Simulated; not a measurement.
**W₃N: computed property card**

W3N:
```cif
data_N4W12
_chemical_formula_sum 'N4 W12'
_space_group_name_H-M_alt 'Fm-3m'
_space_group_IT_number 225
_space_group_name_Hall '-F 4 2 3'
_cell_length_a 6.06904
_cell_length_b 6.06904
_cell_length_c 6.06904
_cell_angle_alpha 90.000
_cell_angle_beta 90.000
_cell_angle_gamma 90.000
loop_
_atom_site_label
_atom_site_type_symbol
_atom_site_symmetry_multiplicity
_atom_site_Wyckoff_symbol
_atom_site_fract_x
_atom_site_fract_y
_atom_site_fract_z
_atom_site_occupancy
N1 N 4 a 0.00000 0.00000 0.00000 1
W1 W 4 b 0.50000 0.50000 0.50000 1
W2 W 8 c 0.25000 0.25000 0.25000 1
```
(The calculation used a cell of 4 atoms; values per cell refer to that cell.)

Space group Fm-3m (No. 225); conventional cell a = b = c = 6.0690 Å, α = β = γ = 90.00°.

Method: plane-wave PAW PBEsol. Geometry: relaxed at this level of theory. Other levels are named where they apply.

**Cell and energy**

* **Volume per atom**: 13.97 Å³
* **Density**: 16.80 g/cm³
* **Formation energy from the elements (no fitted shifts)**: 1.37 eV/atom

**Electronic structure**

- Electronic character: metallic (no gap)
- Density of states at the Fermi level: 0.97 states/eV per atom (mean over ±0.08 eV)
- Gap with spin–orbit coupling: none (metallic)

**Mechanics**

Bulk modulus (Birch–Murnaghan fit): 261 GPa
Pressure derivative B′: 3.9
Elastic constants (relaxed ions, GPa): C11 = 218, C12 = 282, C44 = -113
Mechanical stability: unstable (C has a negative eigenvalue)

**Phonons**

- Highest zone-centre frequency: 150 cm⁻¹
- Zone-centre stability: unstable, softest mode 431i cm⁻¹

A made-up cell: these elements were put on the sites of a structure type; neither database checked (COD, Materials Project) lists it. Whether it is the stable phase at ambient conditions was not checked. The cell was relaxed with PBEsol under the symmetry of its start. The run is not spin-polarised. With an odd number of electrons in the cell and no spin polarisation, the count alone makes it a metal. As this level gives no gap, shear constants depend on the k-mesh and smearing (Fermi–Dirac, 0.1 eV here). As this level gives no gap, phonon frequencies hold no LO–TO term and depend on the k-mesh and smearing (Fermi–Dirac, 0.1 eV here). The references are the lowest solids computed at this level, not always the standard phases (solids in place of the gases). Spin–orbit coupling is left out wherever it is not named.

Potentials: the earlier of the program's two PAW sets. The files were generated under PBE; for other functionals the program regenerates the frozen cores, and for LDA and PBEsol the local potential too.
